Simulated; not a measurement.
AlN in space group P6_3mc (No. 186; Al on 2a, Al on 2b, N on 2a, N on 2b) at seven volumes, PBEsol in a plane-wave PAW code, shape and atoms relaxed at each. One row is withheld.

```json
[
 {"V (Å³/atom)": "9.534", "P (GPa)": "?", "gap on the k-mesh (eV)": "?"},
 {"V (Å³/atom)": "9.849", "P (GPa)": "13.97", "gap on the k-mesh (eV)": "3.97"},
 {"V (Å³/atom)": "10.163", "P (GPa)": "6.47", "gap on the k-mesh (eV)": "3.94"},
 {"V (Å³/atom)": "10.477", "P (GPa)": "-0.01", "gap on the k-mesh (eV)": "3.90"},
 {"V (Å³/atom)": "10.791", "P (GPa)": "-5.60", "gap on the k-mesh (eV)": "3.82"},
 {"V (Å³/atom)": "11.106", "P (GPa)": "-10.43", "gap on the k-mesh (eV)": "3.59"},
 {"V (Å³/atom)": "11.420", "P (GPa)": "-14.61", "gap on the k-mesh (eV)": "3.36"}
]
```

Q: Fit the shown pressures and predict the withheld one.

A: P = (3/2)B₀(x^(7/2) − x^(5/2))[1 + (3/4)(B′ − 4)(x − 1)] with x = (V₀/V)^(2/3). Least squares on the six rows gives V₀ = 10.477 Å³/atom, B₀ = 200 GPa, B′ = 3.90. At V = 9.534, x = 1.0649 and P = 22.67 GPa. The run itself gave 22.66 GPa.

Q: Do the same for the gap.

A: A parabola in y = ln(V/V₀) gives E_g = 3.91 + (-3.1)y + (-38)y² eV; at y = -0.0943 that is 3.86 eV. The run gave 4.00 eV, so one smooth curve does not hold; the edges may move to other bands or points.

A made-up cell: these elements were put on the sites of a structure type. Its sites differ from those of the usual phase in this space group: another stacking or structure type. Symmetry was held in the PBEsol relaxation; its stability against distortions is not shown here.

Potentials: the later of the program's two PAW sets.
